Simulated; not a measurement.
Al3GaN4 in space group P3m1 (No. 156; Pearson symbol hP8), plane-wave PAW PBEsol, all energies at zero smearing, with the estimated change up to a 700 eV cutoff added, with one set of potentials and settings (totals compare only within such a set). Cell of 8 atoms (1 Ga, 4 N, 3 Al): -6840.711 eV.

```tsv
element	reference phase	E (eV/atom)
Ga	Cmce, 4 atoms in the cell	-3743.2073
N	Pa-3, 8 atoms in the cell	-378.4910
Al	Fm-3m, 1 atoms in the cell	-524.5512
```

Formation energy per atom, worked out: (-6840.711 − 1×(-3743.2073) − 4×(-378.4910) − 3×(-524.5512))/8 = -1.236 eV/atom (-119 kJ per mol of atoms), at 0 K, without zero-point energy or fitted corrections.

The start of the workflow was typed in or built on a structure type; neither database checked (COD, Materials Project) lists it. Its standing as an ambient phase is unchecked. The cell was relaxed with PBEsol under the symmetry of its start; whether a distortion lowers the energy is not shown. The references are the lowest solids computed at this level, not always the standard phases (solids in place of the gases).

Potentials: the earlier of the program's two PAW sets. The files were generated under PBE; for other functionals the program regenerates the frozen cores, and for LDA and PBEsol the local potential too.
